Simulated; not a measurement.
Consider the following.

LaSe:
```xyz
2
Lattice="0.0000 3.0095 3.0095 3.0095 0.0000 3.0095 3.0095 3.0095 0.0000" Properties=species:S:1:pos:R:3 pbc="T T T"
Se     3.0095     3.0095     3.0095
La     0.0000     0.0000     0.0000
```

This is the PBEsol-relaxed structure.

Q: All from plane-wave PAW PBEsol, unless another level is named. Give the electronic character.

A: metallic (no gap).

Q: Give the formation energy from the elements (no fitted shifts).

A: -2.03 eV/atom.

Q: What about the density of states at the Fermi level?

A: 0.69 states/eV per atom (mean over ±0.08 eV).

Q: Give the gap with spin–orbit coupling.

A: none (metallic).

Space group Fm-3m (rock salt). The workflow started from an entry of the Crystallography Open Database (COD). Its standing as an ambient phase is unchecked. Symmetry was held in the PBEsol relaxation; its stability against distortions is not shown here. With an odd number of electrons in the cell and no spin polarisation, the count alone makes it a metal. The references are the lowest solids computed at this level, not always the standard phases. Spin–orbit coupling is left out wherever it is not named.

Potentials: the later of the program's two PAW sets.
